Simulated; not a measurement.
Q: NbO2 (rutile, space group No. 136) is relaxed with DFT-PBE with PAW potentials. What lattice parameters of the conventional cell result?

A: a = 4.968 Å, c = 2.912 Å.

Q: Give the free coordinates with the occupied sites.

A: In one choice of origin and axes:

| atom | site | symmetry | x | y | z |
|---|---|---|---|---|---|
| Nb | 2a | m.mm | 0.0000 | 0.0000 | 0.0000 |
| O | 4f | m.2m | 0.2887 | 0.2887 | 0.0000 |

Q: Is it a metal or does it have a gap at this level?

A: No gap at this level.

Space group P4_2/mnm (rutile). Its axis ratio c/a = 0.59 departs by over 6 % from that of the usual cell of this phase: another minimum, or an error of the functional. The PBE relaxation kept the symmetry of its start; whether a distortion lowers the energy is not shown. The run is not spin-polarised. Spin–orbit coupling is left out wherever it is not named.

Potentials: the later of the program's two PAW sets.
